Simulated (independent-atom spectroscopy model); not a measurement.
X-ray reflectivity of In₂O₃ / Si

Simulated: specular X-ray reflectivity by Parratt recursion with Névot-Croce roughness and Henke factors; no beam divergence or background; θ is the grazing angle of incidence, not 2θ. Photon energy 10000 eV; layers from the top.

```csv
layer,density (g/cm³),thickness (nm),roughness of its top (nm)
In₂O₃,6.97,6.65,0.63
Si,2.33,substrate,0.36
```

(θ (°), log₁₀ R): (0.100, -0.02), (0.150, -0.03), (0.200, -0.16), (0.250, -0.34), (0.300, -0.54), (0.350, -0.80), (0.400, -1.11), (0.450, -1.48), (0.500, -1.96), (0.550, -2.60), (0.600, -3.53), (0.650, -3.27), (0.700, -2.90), (0.750, -2.77), (0.800, -2.78), (0.850, -2.87), (0.900, -3.05), (0.950, -3.31), (1.000, -3.69), (1.050, -4.31), (1.100, -6.06), (1.150, -4.85), (1.200, -4.31), (1.250, -4.12), (1.300, -4.06), (1.350, -4.10), (1.400, -4.22), (1.450, -4.42), (1.500, -4.71), (1.550, -5.12), (1.600, -5.61), (1.650, -5.72), (1.700, -5.43), (1.750, -5.24), (1.800, -5.16), (1.850, -5.17), (1.900, -5.24), (1.950, -5.38), (2.000, -5.56), (2.050, -5.79), (2.100, -6.01), (2.150, -6.15), (2.200, -6.17), (2.250, -6.14), (2.300, -6.11), (2.350, -6.13), (2.400, -6.18), (2.450, -6.27), (2.500, -6.39), (2.550, -6.53)

The reflectivity stays below one half from 0.25° on. Away from its ends the grid shows 4 minima deeper than 0.02 in log₁₀ R, and log₁₀ R is -6.5 at 2.55°.
